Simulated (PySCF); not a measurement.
C2H2BrCl (SMILES Cl/C=C\Br): values from several kinds of calculation

**Molecular properties.** Dipole moment: 1.83 D (M06-2X/def2-TZVPD, PySCF) [1]. Dipole moment: 1.65 D (PBE/def2-TZVPD, PySCF) [1]. Highest occupied level: -8.52 eV (M06-2X/def2-TZVPD, PySCF) [1]. Highest occupied level: -6.24 eV (PBE/def2-TZVPD, PySCF) [1]. Mean static polarisability: 61.6 bohr³ (M06-2X/def2-TZVPD, PySCF) [1]. Mean static polarisability: 64.5 bohr³ (PBE/def2-TZVPD, PySCF) [1]. Orbital gap: 8.70 eV (M06-2X/def2-TZVPD, PySCF) [1]. Orbital gap: 4.59 eV (PBE/def2-TZVPD, PySCF) [1].

[1] gas phase, geometry B3LYP-D3(BJ)/def2-SVP.

Each value carries the errors of the level beside it; levels differ from row to row.
